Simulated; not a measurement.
Method: DFT PBE, scalar-relativistic, plane waves, PAW. No spin polarisation.

Temperature and zero-point effects are left out.

Two forms of TiNiS2 were relaxed alike.

A.

```yaml
crystal:
  lattice:
    - [3.32005, 0.00000, 0.00000]
    - [-1.66003, 2.87525, 0.00000]
    - [0.00000, 0.00000, 6.04066]
  atoms:
    - { symbol: Ti, position: [0.66667, 0.33333, 0.00000] }
    - { symbol: Ni, position: [0.66667, 0.33333, 0.50000] }
    - { symbol: S, position: [0.00000, 0.00000, 0.25168] }
    - { symbol: S, position: [0.00000, 0.00000, 0.74832] }
```

B.

```yaml
crystal:
  lattice:
    - [3.30854, 0.00000, 0.00000]
    - [0.00000, 3.30854, 0.00000]
    - [0.00000, 0.00000, 6.16015]
  atoms:
    - { symbol: Ti, position: [0.50000, 0.50000, 0.94978] }
    - { symbol: Ni, position: [0.00000, 0.00000, 0.20607] }
    - { symbol: S, position: [0.00000, 0.00000, 0.83801] }
    - { symbol: S, position: [0.50000, 0.50000, 0.31637] }
```

Task: Which would you expect to be lower, and how large is the difference?

Result: B is lower, by 110 meV/atom. A has Ti and Ni ordered on tungsten carbide sites, space group P-6m2 (No. 187), 14.4 Å³/atom and no gap on its mesh; B has space group P4mm (No. 99), 16.9 Å³/atom and no gap. Counting S atoms around Ni and Ti (those within 1.25 times the shortest such distance or 1.15 times the sum of covalent radii, 1.27 where that leaves under three), A has Ti 6, Ni 6 and B has Ti 5, Ni 5. Both come from invented guesses. Shaken at random and relaxed again, A falls into a cell with space group Pm (No. 6), 107 meV/atom lower, so it is a saddle point or a shallow minimum. The lowest form computed isn't among them: it has Ti and Ni ordered on nickel arsenide sites, space group P-3m1 (No. 164), 14.2 Å³/atom and lies 57 meV/atom below the best shown.

Weakly bound directions are ill-defined at this level, which has no dispersion term (P4mm), and this can change margins and order among such cells. A magnetic state wasn't ruled out in cells without spin, among them P4mm. No Hubbard U is applied to the 3d shell of Ni. Cells without such a test can be saddle points. Some types were kept out of the candidates beforehand, so the set may lack a known form.
